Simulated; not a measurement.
**Compressing RbClO4: a fit and a missing row**

RbClO4, F-43m, a = 7.646 Å. The structure is a COD entry; whether it is the stable form wasn't checked. The program: PBEsol, PAW, 420 eV, Γ-centred 6×6×6 mesh on 6 atoms, Gaussian smearing 0.02 eV; no spin polarisation. Shape and atoms are relaxed at each volume; pressure is positive in compression.

```
V (Å³/atom) P (GPa)
     17.505        ?
     18.064     0.42
     18.623    -0.03
     19.182    -0.39
     19.740    -0.67
```

Problem. Take V0 = 18.623 Å³/atom, count pressures from its P0 = -0.03 GPa, fit the third-order Birch–Murnaghan form to the other rows, and predict the missing pressure.

Solution. With the Eulerian strain f = ½[(V0/V)^(2/3) − 1] and y = (P − P0)/[3f(1 + 2f)^(5/2)], the form is the line y = B0 + 1.5 B0 (B0′ − 4) f. Rows (f, y): 0.01026, 13.90; -0.00976, 12.92; -0.01904, 12.35. Means f = -0.006180, y = 13.057; Σ(Δf)² = 0.0004485, ΣΔfΔy = 0.02344; the slope is their ratio. y = 13.38 + 52.27 f GPa, so B0 = 13.4 GPa and B0′ = 4 + 2 × (52.27)/(3 × 13.38) = 6.60. At V = 17.505, f = 0.02107, y = 14.481 and P = 0.98 GPa. The run gave 0.99 GPa, so the fit is 0.01 GPa too low, a small miss on the scale of the series. The form still works here, 33 % of the fitted range beyond its end.

Cost: 5 runs of about 1.2 core-minutes in all, on Intel Xeon Platinum 8124M (Skylake/Cascade Lake) (shared hosts).